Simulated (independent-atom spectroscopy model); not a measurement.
Calculated: angle-resolved photoelectron peak ratio of a uniform film on a substrate, with effective attenuation lengths from TPP-2M inelastic mean free paths (nominal band gaps) corrected for elastic scattering by the single-scattering albedo, Dirac-Hartree-Slater cross sections, magic-angle geometry in the dipole approximation. Angles are from the surface normal. Film SiC (3.09 g/cm³) on SrTiO₃ (5.12 g/cm³), photon energy 1486.7 eV, peaks C 1s (film) and O 1s (substrate).

Attenuation lengths: 2.35 nm for the film peak in the film, 1.93 nm for the substrate peak in the film and 1.58 nm in the substrate.

Question: The model is R = R∞·[1 − exp(−d/(L_f cos θ))]/exp(−d/(L_s cos θ)), with L_f and L_s the lengths of the film and substrate peaks in the film, and R∞ = 0.4639 the ratio of the two bulk signals. How thick is the film?

```
emission angle (°)  film/substrate ratio
                 0                 0.307
                10                 0.314
                20                 0.335
                30                 0.375
                40                 0.448
                45                 0.504
                50                 0.584
                55                 0.701
```

Answer: d = 1.1 nm. At normal emission 1 − exp(−d/L_f) = 0.374 and exp(−d/L_s) = 0.565, which gives R ≈ 0.307.
